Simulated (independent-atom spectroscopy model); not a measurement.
CePd₃: ion backscattering

Material: CePd₃, density 10.759 g/cm³ (from a DFT-relaxed cell). Simulated ion backscattering from a thin film (Rutherford cross sections with L'Ecuyer screening, mean atomic weights, no energy loss or resonances); ideal resolution, and atoms about as light as the ion give no peak.

Conditions: 2.3 MeV ⁴He ions, scattering angle 165°.

```
energy (keV)  assignment  relative intensity  kinematic factor  cross section (b/sr)
        1984          Pd               100.0            0.8625                  2.12
        2056          Ce                52.9            0.8937                  3.37
```
